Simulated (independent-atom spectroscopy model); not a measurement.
Model calculation of the angle-resolved photoelectron peak ratio of a uniform film on a substrate, with effective attenuation lengths from TPP-2M inelastic mean free paths (nominal band gaps) corrected for elastic scattering by the single-scattering albedo, Dirac-Hartree-Slater cross sections, magic-angle geometry in the dipole approximation. Angles are from the surface normal. Film Si (2.29 g/cm³) on InP (4.81 g/cm³), photon energy 1253.6 eV, peaks Si 2s (film) and In 3d5/2 (substrate).

Attenuation lengths: 2.34 nm for the film peak in the film, 1.80 nm for the substrate peak in the film and 1.61 nm in the substrate.

**Question.** The model is R = R∞·[1 − exp(−d/(L_f cos θ))]/exp(−d/(L_s cos θ)), with L_f and L_s the lengths of the film and substrate peaks in the film, and R∞ = 0.2387 the ratio of the two bulk signals. How thick is the film?

```
emission angle (°)  film/substrate ratio
                 0                 0.233
                10                 0.239
                20                 0.256
                30                 0.291
                40                 0.356
                45                 0.408
                50                 0.483
                55                 0.598
```

**Answer.** d = 1.4 nm. At normal emission 1 − exp(−d/L_f) = 0.450 and exp(−d/L_s) = 0.460, which gives R ≈ 0.233.
